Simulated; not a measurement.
Ac2Se (antiCdI2 structure)

Method: LDA, scalar-relativistic; no spin polarisation; PAW, 600 eV, Γ-centred 8×8×4 mesh, 0.05 eV Gaussian smearing; PAW files: the program's generated set soft_2.

```
Ac Se
1.0
     4.16585    0.00000    0.00000
    -2.08293    3.60773    0.00000
     0.00000    0.00000    7.27084
Ac Se
2 1
Cartesian
  0.0000 2.4052 1.9413
  2.0829 1.2026 5.3295
  0.0000 0.0000 0.0000
```

The start was a prototype's sites filled with these elements, not a measured cell.

The cell above was scaled in volume, and shape and atoms were relaxed at each volume within its symmetry. Energies are counted from the cell above.

```csv
V (Å³/atom),ΔE (meV/atom),P (GPa)
34.97,7.9,1.7
35.70,2.0,0.8
36.43,0.0,0.0
37.15,1.5,-0.7
37.88,6.3,-1.4
```

Problem. What do the points give for the equilibrium volume, the bulk modulus and its pressure derivative (third-order Birch–Murnaghan)?

Solution. V0 = 36.46 Å³/atom, B0 = 39 GPa, B0′ isn't fixed: the energies give 4.0, and a fit of the pressures differs by over 0.35.

B0·V0 = 38.7 GPa × 36.46 Å³ = 8.81 eV/atom sets the scale: near the minimum ΔE ≈ ½ B0 V0 x², with x = V/V0 − 1, and a pressure of 0.4 GPa squeezes the volume by about 1 %. At the ends of the curve: x = −4.1 % predicts 7.4 meV/atom and the run gives 7.9; x = +3.9 % predicts 6.7 meV/atom and the run gives 6.3. Compression costs more and expansion less than the parabola says, since the crystal stiffens as it shrinks; B0′ measures that.

No spin–orbit coupling, a notable omission for heavy elements. The run is a metal.

Wall-clock times with 3 atoms in the input, where recorded: LDA single point, 28 s; LDA fixed-volume relaxation (4 runs), 24 to 30 s each. They ran on 4 threads (processor not recorded). This isn't a like-for-like benchmark. The program was a development build.
